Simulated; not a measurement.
ZnPt (L1₀ or tetragonal B2, P4/mmm) at seven volumes, PBE in a plane-wave PAW code, shape and atoms relaxed at each. One row is withheld.

| V (Å³/atom) | P (GPa) |
|---|---|
| 13.281 | ? |
| 13.718 | 12.64 |
| 14.156 | 5.73 |
| 14.594 | 0.00 |
| 15.032 | -4.77 |
| 15.470 | -8.72 |
| 15.908 | -11.99 |

Problem. Fit the shown pressures and predict the withheld one.

Solution. P = (3/2)B₀(x^(7/2) − x^(5/2))[1 + (3/4)(B′ − 4)(x − 1)] with x = (V₀/V)^(2/3). Least squares on the six rows gives V₀ = 14.594 Å³/atom, B₀ = 174 GPa, B′ = 5.20. At V = 13.281, x = 1.0649 and P = 20.97 GPa. The run itself gave 20.97 GPa.

The first step of the workflow began from a Materials Project structure, measured or hypothetical; the Crystallography Open Database files this formula in space group No. 123, but the cells were not matched. Its standing as an ambient phase is unchecked. The cell was relaxed with PBE under the symmetry of its start; of distortions, only those at the zone centre were tested. The run is not spin-polarised. Scalar-relativistic: spin–orbit coupling is off unless named, which matters more the heavier the elements.

Potentials: the later of the program's two PAW sets.
